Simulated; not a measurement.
Input and command of a plane-wave DFT calculation:

```yaml
crystal:
  lattice:
    - [2.6262567944, 0.0, 0.0]
    - [0.0, 2.6262567944, 0.0]
    - [0.0, 0.0, 5.0109147083]
  atoms:
    - { symbol: Ga, position: [0.0, 0.0, 0.0] }
    - { symbol: Si, position: [0.5, 0.5, 0.271932196] }
    - { symbol: Si, position: [0.5, 0.5, 0.728067804] }
basis:
  ecutwfc: 420
kpoints:
  mp_grid: { grid: [8, 8, 4] }
hamiltonian:
  xc: pbesol
scf:
  occupations: { method: gaussian, width: 0.1 }
output:
  forces: true
  stress: true
  eigenvalues: true
relax:
  adjacent_minimum: "off"
  f_tol: 0.05
  max_steps: 60
  cell: { stress_tol: 0.5 }
```

```bash
dft run input.yaml --threads 1 --pin off --max-ram 2560MiB --backend cpu --events-out ev --progress --plain --runs-dir out
```

Processor: Arm Neoverse V1, 1 thread, on a host shared with other jobs.

Problem. How long does it run, and how much memory does it take?

Solution. About 47 s on 1 thread of Arm Neoverse V1, on a shared host, peak memory 0.33 GiB. It solves 15 bands at 45 k points (the mesh reduced by symmetry) with about 957 plane waves (on the last cell), in 137 SCF iterations over 21 ionic steps.
